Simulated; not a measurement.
## Si₃Ge₂ and its competing phases

Level of theory: DFT PBE, scalar-relativistic, plane waves, PAW. All cells share a 420 eV cutoff and Γ-centred k meshes spaced at most about 0.3 Å⁻¹ (about 0.25 or finer for metals, 2π included). No spin polarisation.

The zero of energy is the elements' standard structures at the same level; no fitted shifts are applied.

These are static total energies at zero pressure. No dispersion correction is applied, so the spacing and binding between layers, chains or molecules are poorly described.

The competitors are the elements and 3 reference phases of this chemical system (from databases or known types: Si7Ge, SiGe, SiGe2), relaxed at the same level; other known phases may be missing.

The candidate was reached from: Si and Ge ordered on hcp sites.

```
CELL_PARAMETERS angstrom
2.83940 0.00000 0.00000
-1.41970 2.45899 0.00000
0.00000 0.00000 23.68725
ATOMIC_POSITIONS crystal
Si 0.00000 0.00000 0.71650
Si 0.00000 0.00000 0.89628
Si 0.00000 0.00000 0.10372
Si 0.00000 0.00000 0.28350
Si 0.33333 0.66667 0.80633
Si 0.33333 0.66667 0.19367
Ge 0.00000 0.00000 0.50000
Ge 0.33333 0.66667 0.00000
Ge 0.33333 0.66667 0.38705
Ge 0.33333 0.66667 0.61295
```

**Question.** Into what would it decompose?

**Answer.** Its formation energy is 0.472 eV/atom. The lowest competing mixture at this composition is this:

| phase | space group | source | share of atoms | ΔE_f (eV/atom) |
| --- | --- | --- | --- | --- |
| Si | - | element | 0.6000 | -0.0007 |
| Ge | - | element | 0.4000 | -0.0032 |

The lowest database cells of Si (-0.0007) and Ge (-0.0032) lie slightly below the reference, hence the non-zero entries.

The mixture lies at -0.002 eV/atom, and the candidate lies 0.47 eV/atom above it. The candidate matches no cell in the subsets of the Crystallography Open Database and the Materials Project at hand. The margin is far too high for a likely synthesis.
